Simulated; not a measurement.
This cell was written in a non-standard basis with a shifted origin.

```xyz
1
Lattice="0.0502 -2.4171 0.7829 -1.5011 0.6036 1.9596 -0.5487 -1.1047 -3.3755" Properties=species:S:1:pos:R:3 pbc="T T T"
Ir    -0.7945    -0.4790    -1.2869
```

### Question
Reduce this cell to its standard setting and name the space group.

### Answer
Cubic, point group m-3m, Pearson symbol cP1, simple cubic structure; the primitive cell holds 1 atom. Sites, in one of the equivalent choices of origin:

Space group Pm-3m (No. 221); a = b = c = 2.541 Å, α = β = γ = 90.00°

```
atom  site  symmetry       x       y       z
----  ----  --------  ------  ------  ------
Ir      1a      m-3m  0.0000  0.0000  0.0000
```

Relaxed structure: PBEsol, not spin-polarised, no dispersion term. The cell is a decorated prototype, which may or may not be a known phase. (spglib and pymatgen; tolerance 0.01 Å.)
